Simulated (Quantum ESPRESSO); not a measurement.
# Si4GeAsN: input and log of a self-consistent run

A calculation, not a measurement. The program is pw.x of Quantum ESPRESSO 7.5 (plane-wave density functional theory). The cell is made up: 7 atoms on a zincblende/diamond lattice with one site empty, with randomly drawn elements, strain and displacements, not relaxed. PseudoDojo standard norm-conserving files (v0.5 for PBE, v0.4.1 for LDA and PBEsol) set the functional; there is no spin polarisation, spin-orbit coupling or dispersion term, and the masses in the input are unused placeholders. A spin-polarised start on this cell or one of its family kept no moment.

Input:

```
&control calculation='scf', pseudo_dir='./dojo.nc.sr.pbe.v0_5.standard.upf', outdir='./o', disk_io='low', tprnfor=.true., tstress=.true. /
&system ibrav=0, nat=7, ntyp=4, nbnd=35, ecutwfc=84.00895049, nosym=.true., tot_charge=0,
 occupations='smearing', smearing='fd', degauss=0.0073498644
/
&electrons conv_thr=7.350e-09, electron_maxstep=60, /
ATOMIC_SPECIES
As 1.0 As.upf
Ge 1.0 Ge.upf
N 1.0 N.upf
Si 1.0 Si.upf
CELL_PARAMETERS angstrom
5.1407 0.0139 0.0766
0.0139 5.057 -0.066
0.0766 -0.066 5.1393
ATOMIC_POSITIONS angstrom
Si 0.1153 0.0055 0.0792
Si 0.027 2.3999 2.5553
Ge 2.608 -0.1368 2.5707
Si 2.5919 2.4306 -0.094
As 1.2277 1.2597 1.1828
N 1.4375 3.8038 3.825
Si 3.9019 3.8525 1.2027
K_POINTS automatic
6 6 6 1 1 1
```

The log is shortened where brackets say so; the opening notice, blank lines, dates and the lines on written files are dropped, and the path of the files is cut. It prints rydbergs, bohrs and kilobars, and counts compression as positive stress.

```
     Program PWSCF v.7.5
     Parallel version (MPI & OpenMP), running on       4 processor cores
     Number of MPI processes:                 4
     Threads/MPI process:                     1
     [start-up lines left out]
     bravais-lattice index     =            0
     lattice parameter (alat)  =       9.7156  a.u.
     unit-cell volume          =     901.2449 (a.u.)^3
     number of atoms/cell      =            7
     number of atomic types    =            4
     number of electrons       =        50.00
     number of Kohn-Sham states=           35
     kinetic-energy cutoff     =      84.0090  Ry
     charge density cutoff     =     336.0358  Ry
     scf convergence threshold =      7.3E-09
     mixing beta               =       0.7000
     number of iterations used =            8  plain     mixing
     Exchange-correlation= PBE
                           (   1   4   3   4   0   0   0)
     [axes and pseudopotential details left out]
   Cartesian axes
     site n.     atom                  positions (alat units)
         1        Si     tau(   1) = (   0.0224263   0.0010698   0.0154047  )
         2        Si     tau(   2) = (   0.0052516   0.4667895   0.4970154  )
         3        Ge     tau(   3) = (   0.5072657  -0.0266081   0.5000108  )
         4        Si     tau(   4) = (   0.5041342   0.4727608  -0.0182834  )
         5        As     tau(   5) = (   0.2387922   0.2450164   0.2300590  )
         6        N      tau(   6) = (   0.2795991   0.7398533   0.7439768  )
         7        Si     tau(   7) = (   0.7589341   0.7493256   0.2339296  )
     number of k points=   108  Fermi-Dirac smearing, width (Ry)=  0.0073
     Number of k-points >= 100: set verbosity='high' to print them.
     Dense  grid:    93775 G-vectors     FFT dimensions: (  60,  60,  60)
     Estimated max dynamical RAM per process >     289.60 MB
     Estimated total dynamical RAM >       1.06 GB
     Initial potential from superposition of free atoms
     starting charge      49.9965, renormalised to      50.0000
     Starting wfcs are   38 randomized atomic wfcs
     total cpu time spent up to now is        4.0 secs
     per-process dynamical memory:   245.4 Mb
     Self-consistent Calculation
     iteration #  1     ecut=    84.01 Ry     beta= 0.70
     Davidson diagonalization with overlap
     ethr =  1.00E-02,  avg # of iterations =  5.4
     total cpu time spent up to now is       14.0 secs
     total energy              =    -444.56492409 Ry
     estimated scf accuracy    <       0.57909659 Ry
     iteration #  2     ecut=    84.01 Ry     beta= 0.70
     Davidson diagonalization with overlap
     ethr =  1.16E-03,  avg # of iterations =  5.2
     total cpu time spent up to now is       23.0 secs
     total energy              =    -444.36983590 Ry
     estimated scf accuracy    <       3.42432513 Ry
     iteration #  3     ecut=    84.01 Ry     beta= 0.70
     Davidson diagonalization with overlap
     ethr =  1.16E-03,  avg # of iterations =  3.2
     total cpu time spent up to now is       31.1 secs
     total energy              =    -444.86429187 Ry
     estimated scf accuracy    <       0.04902628 Ry
     iteration #  4     ecut=    84.01 Ry     beta= 0.70
     Davidson diagonalization with overlap
     ethr =  9.81E-05,  avg # of iterations =  4.3
     total cpu time spent up to now is       39.7 secs
     total energy              =    -444.87420159 Ry
     estimated scf accuracy    <       0.00864700 Ry
     iteration #  5     ecut=    84.01 Ry     beta= 0.70
     Davidson diagonalization with overlap
     ethr =  1.73E-05,  avg # of iterations =  5.1
     total cpu time spent up to now is       48.4 secs
     total energy              =    -444.87579685 Ry
     estimated scf accuracy    <       0.00225053 Ry
     [iterations 6 to 7 left out]
     iteration #  8     ecut=    84.01 Ry     beta= 0.70
     Davidson diagonalization with overlap
     ethr =  7.09E-08,  avg # of iterations =  2.0
     total cpu time spent up to now is       70.4 secs
     total energy              =    -444.87627284 Ry
     estimated scf accuracy    <       0.00000095 Ry
     iteration #  9     ecut=    84.01 Ry     beta= 0.70
     Davidson diagonalization with overlap
     ethr =  1.90E-09,  avg # of iterations =  4.0
     total cpu time spent up to now is       78.5 secs
     total energy              =    -444.87627316 Ry
     estimated scf accuracy    <       0.00000031 Ry
     iteration # 10     ecut=    84.01 Ry     beta= 0.70
     Davidson diagonalization with overlap
     ethr =  6.14E-10,  avg # of iterations =  2.0
     total cpu time spent up to now is       85.5 secs
     total energy              =    -444.87627322 Ry
     estimated scf accuracy    <       0.00000004 Ry
     iteration # 11     ecut=    84.01 Ry     beta= 0.70
     Davidson diagonalization with overlap
     ethr =  8.18E-11,  avg # of iterations =  2.0
     total cpu time spent up to now is       92.5 secs
     total energy              =    -444.87627323 Ry
     estimated scf accuracy    <       0.00000001 Ry
     iteration # 12     ecut=    84.01 Ry     beta= 0.70
     Davidson diagonalization with overlap
     ethr =  2.02E-11,  avg # of iterations =  2.0
     total cpu time spent up to now is       99.4 secs
     End of self-consistent calculation
     Number of k-points >= 100: set verbosity='high' to print the bands.
     the Fermi energy is     7.8282 ev
!    total energy              =    -444.87627323 Ry
     estimated scf accuracy    <          2.7E-09 Ry
     smearing contrib. (-TS)   =      -0.00848110 Ry
     internal energy E=F+TS    =    -444.86779214 Ry
     The total energy is F=E-TS. E is the sum of the following terms:
     one-electron contribution =    -277.94473351 Ry
     hartree contribution      =     163.91268738 Ry
     xc contribution           =    -109.46558869 Ry
     ewald contribution        =    -221.37015732 Ry
     convergence has been achieved in  12 iterations
     Forces acting on atoms (cartesian axes, Ry/au):
     atom    1 type  4   force =    -0.06442892   -0.12924583   -0.25911858
     atom    2 type  4   force =    -0.06807464    0.08229530    0.14039315
     atom    3 type  2   force =    -0.07489783    0.07054823    0.17074680
     atom    4 type  4   force =     0.04441077    0.06147994   -0.13330932
     atom    5 type  1   force =     0.13349619    0.06801747    0.09406668
     atom    6 type  3   force =    -0.01840203   -0.02118760    0.01983901
     atom    7 type  4   force =     0.04789646   -0.13190751   -0.03261775
     Total force =     0.485401     Total SCF correction =     0.000169
     Computing stress (Cartesian axis) and pressure
          total   stress  (Ry/bohr**3)                   (kbar)     P=       95.92
   0.00079663   0.00024551  -0.00031902          117.19       36.12      -46.93
   0.00024551   0.00056344   0.00045630           36.12       82.88       67.12
  -0.00031902   0.00045630   0.00059609          -46.93       67.12       87.69
     init_run     :      3.73s CPU      3.88s WALL (       1 calls)
     electrons    :     95.06s CPU     95.41s WALL (       1 calls)
     forces       :      1.46s CPU      1.47s WALL (       1 calls)
     stress       :      5.12s CPU      5.12s WALL (       1 calls)
     [timing details left out]
     PWSCF        :   1m45.52s CPU   1m46.08s WALL
     JOB DONE.
```

In other units: free energy -6052.850 eV for the cell, pressure 9.59 GPa, largest force component 6.662 eV/Å. A rerun of a related cell, with the same atoms placed differently, at 1437 eV and a 8 x 8 x 8 mesh moved values by no more than 0.004 eV in energy, 0.05 GPa in stress and 0.007 eV/Å in force.